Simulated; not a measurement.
One stationary structure of La2MgCu2. Space group P4/mbm (No. 127). All values below come from r2SCAN (plane waves to 500 eV, PAW, scalar-relativistic).

```cif
data_Cu4La4Mg2
_chemical_formula_sum 'La4 Mg2 Cu4'
_space_group_name_H-M_alt 'P 1'
_space_group_IT_number 1
_cell_length_a 7.96619
_cell_length_b 7.96619
_cell_length_c 3.88464
_cell_angle_alpha 90.000
_cell_angle_beta 90.000
_cell_angle_gamma 90.000
loop_
_space_group_symop_operation_xyz
  'x, y, z'
loop_
_atom_site_label
_atom_site_type_symbol
_atom_site_fract_x
_atom_site_fract_y
_atom_site_fract_z
_atom_site_occupancy
La1 La 0.82721 0.32721 0.50000 1
La2 La 0.17279 0.67279 0.50000 1
La3 La 0.67279 0.82721 0.50000 1
La4 La 0.32721 0.17279 0.50000 1
Mg1 Mg 0.50000 0.50000 0.00000 1
Mg2 Mg 0.00000 0.00000 0.00000 1
Cu1 Cu 0.61837 0.11837 0.00000 1
Cu2 Cu 0.38163 0.88163 0.00000 1
Cu3 Cu 0.88163 0.61837 0.00000 1
Cu4 Cu 0.11837 0.38163 0.00000 1
```

```json
{
 "volume_per_atom": "24.65 Å³",
 "band_gap": "zero (metallic)",
 "Density of states at the Fermi level": "about 0.92 states/eV/atom (0.05 eV Fermi–Dirac broadening, 6×6×12 k-mesh)",
 "shortest_distances": "Cu–Cu 2.67 Å; Cu–La 3.05 Å; Cu–Mg 3.18 Å; La–Mg 3.53 Å",
 "k-mesh": "6×6×12"
}
```

Band energies at high-symmetry points (eV from the Fermi level; labels of this space group; no spin-orbit coupling), from −5 eV up to 1.8 eV:

```json
[
 {"point": "Γ", "energies": "-3.91 -3.80 -3.78 -3.72 -3.72 -3.71 -3.62 -3.62 -3.50 -3.44 -3.41 -3.32 -3.31 -3.31 -3.24 -3.17 -3.17 -3.15 -3.04 -3.04 -2.99 -2.89 -2.89 -2.15 -1.88 -0.84 -0.77 -0.77 0.28 0.41 0.76 0.76 0.80 1.11 1.69 1.78 1.79 1.79"},
 {"point": "X", "energies": "-3.84 -3.84 -3.78 -3.78 -3.59 -3.59 -3.56 -3.56 -3.46 -3.46 -3.29 -3.29 -3.24 -3.24 -3.21 -3.21 -3.07 -3.07 -3.06 -3.06 -2.70 -2.70 -2.12 -2.12 -0.76 -0.76 0.19 0.19 0.42 0.42 0.68 0.68 1.30 1.30"},
 {"point": "M", "energies": "-4.73 -4.73 -4.11 -4.11 -3.74 -3.74 -3.73 -3.73 -3.57 -3.57 -3.51 -3.51 -3.47 -3.47 -3.30 -3.30 -3.27 -3.27 -3.05 -3.05 -3.04 -3.04 -3.03 -3.03 -1.70 -1.70 -0.14 -0.14 0.09 0.09 0.27 0.27 0.67 0.67 1.49 1.49 1.67 1.67"},
 {"point": "Z", "energies": "-4.72 -3.82 -3.74 -3.58 -3.58 -3.54 -3.42 -3.42 -3.42 -3.39 -3.39 -3.36 -3.36 -3.20 -3.15 -3.07 -3.06 -3.06 -3.02 -2.98 -2.98 -2.72 -2.50 -2.50 -2.49 -2.46 -1.73 -0.52 -0.40 -0.40 0.02 0.39 0.39 0.98 1.19 1.58 1.58 1.59"},
 {"point": "R", "energies": "-4.33 -4.33 -3.85 -3.85 -3.61 -3.61 -3.48 -3.48 -3.38 -3.38 -3.27 -3.27 -3.24 -3.24 -3.08 -3.08 -3.07 -3.07 -2.99 -2.99 -2.95 -2.95 -2.50 -2.50 -1.48 -1.48 -1.41 -1.41 -0.67 -0.67 -0.10 -0.10 0.50 0.50 0.87 0.87"},
 {"point": "A", "energies": "-4.27 -4.27 -4.05 -4.05 -3.62 -3.62 -3.38 -3.38 -3.33 -3.33 -3.29 -3.29 -3.23 -3.23 -3.06 -3.06 -3.05 -3.05 -2.98 -2.98 -2.98 -2.98 -2.53 -2.53 -0.93 -0.93 -0.82 -0.82 -0.79 -0.79 -0.43 -0.43 -0.23 -0.23 0.31 0.31"}
]
```

No spin polarisation in the result.

The run could not lose the symmetry of its start.
